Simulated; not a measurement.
# ScHg: stiffness from a series of strains

```xyz
2
Lattice="3.4800 0.0000 0.0000 0.0000 3.4800 0.0000 0.0000 0.0000 3.4800" Properties=species:S:1:pos:R:3 pbc="T T T"
Sc    1.7400    1.7400    1.7400
Hg    0.0000    0.0000    0.0000
```

Atoms are numbered in the order listed.

The cell is COD entry 1522352, as deposited and not checked against the literature; nothing was relaxed.

Spin polarisation is left out, and whether a magnetic state lies lower isn't shown here.

No spin–orbit coupling, which matters for the heavy atoms here.

Computed with DFT, PBEsol, all-electron LAPW, scalar-relativistic.

Sampling and basis: a Γ-centred 12×12×12 k mesh, Fermi–Dirac smearing of 0.08 eV, basis error target 0.5 meV/atom, no spin polarisation.

The strain is applied along the Cartesian axes of the cell as listed (the other components stay zero). Fractional coordinates are held (clamped ions).

σ is the change of stress from the unstrained cell, whose pressure is -0.92 GPa (positive in compression); in σ tension is positive, so slopes are stress–strain coefficients at that pressure. In a metal the k mesh adds noise.

Only quantities that a quadratic follows smoothly over the whole series are listed; rougher ones are left out.

```csv
εxx = εyy,σzz (GPa),σxx (GPa)
-0.0200,-3.23,-3.92
-0.0100,-1.52,-1.87
0.0000,0.00,0.00
0.0200,2.53,3.23
```

(1) Fit the series and read off the stiffness at zero strain.

(2) One run, at εxx = εyy = 0.0100, is withheld. Predict its row.

Results:

(1) Least-squares fits y = p0 + p1 x + p2 x² to the rows give σzz (GPa): p1 = 144, p2 = -880; σxx (GPa): p1 = 179, p2 = -870. So 2 C12 = 144 GPa and C11 + C12 = 179 GPa.

(2) The fits give 1.35, 1.70; the run gave 1.34, 1.69.

Run times: 5 timed runs behind this (inputs of 2 atoms) took 32 to 40 s of wall time each (median 33 s), on one thread of Arm Neoverse V2 or Intel Xeon 6975P-C (Granite Rapids). Launch command: `dft run input.yaml --threads 1 --pin off --max-ram 3072MiB --backend cpu --events-out ev --progress --plain --runs-dir out`. The hosts were shared, and the program was a development build.
